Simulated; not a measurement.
Values for one crystal, relaxed and computed with an electronic-structure code at the PBEsol level (PAW); other levels are named.

```yaml
volume_per_atom: 25.71 Å³
band_gap: 0.20 eV (smallest direct gap 0.20 eV)
hole_effective_mass: 0.078, 0.11, 0.11 mₑ (principal values)
Bulk modulus (Birch–Murnaghan fit): 58.9 GPa
hill_bulk_and_shear_moduli: 60.1 and 33.1 GPa
valence_band_maximum: at L
electron_effective_mass: 0.071, 0.15, 0.15 mₑ (principal values)
```

Task: Which compound is it?
(A) PbS, rock salt
(B) BeS, zinc blende
(C) LiF, rock salt
(D) BeS, wurtzite

Result: A, PbS, rock salt

Space group Fm-3m (rock salt). Symmetry was held in the PBEsol relaxation. Scalar-relativistic: spin–orbit coupling is off unless named, which matters more the heavier the elements.

Potentials: the earlier of the program's two PAW sets. The files were generated under PBE; for other functionals the program regenerates the frozen cores, and for LDA and PBEsol the local potential too.
